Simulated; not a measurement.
AlB2:
```xyz
3
Lattice="2.9745 0.0000 0.0000 -1.4872 2.5760 0.0000 0.0000 0.0000 3.2286" Properties=species:S:1:pos:R:3 pbc="T T T"
Al     0.0000     0.0000     0.0000
B      1.4872     0.8587     1.6143
B      0.0000     1.7173     1.6143
```

Relaxed with LDA. Special points in fractions of this cell's reciprocal vectors: Γ (0.000, 0.000, 0.000); M (0.500, 0.000, 0.000); K (0.333, 0.333, 0.000); A (0.000, 0.000, 0.500); L (0.500, 0.000, 0.500); H (0.333, 0.333, 0.500).

Problem. List the band energies nearest the Fermi level at these points for LDA in a plane-wave PAW code.

Solution. In eV from the Fermi level; about four levels below and three above (degenerate sets whole), none deeper than 8.9 eV; … stands for higher levels left out; points with the same levels are listed once.

| k | below | above |
|---|---|---|
| Γ | -5.40 -1.80 -1.80 -0.66 | 3.27 3.27 7.18 |
| M | -4.90 -1.60 | 0.95 1.25 3.38 |
| K | – | 0.12 0.12 4.22 4.22 |
| A | -1.12 -1.12 | 4.38 4.38 6.35 |
| L | -7.19 -5.31 -4.21 | 3.80 4.73 4.74 |
| H | -8.43 -5.47 -5.47 -1.72 | 8.92 … |

Space group P6/mmm. The LDA relaxation kept the symmetry of its start; of distortions, only those at the zone centre were tested.

Potentials: the later of the program's two PAW sets.
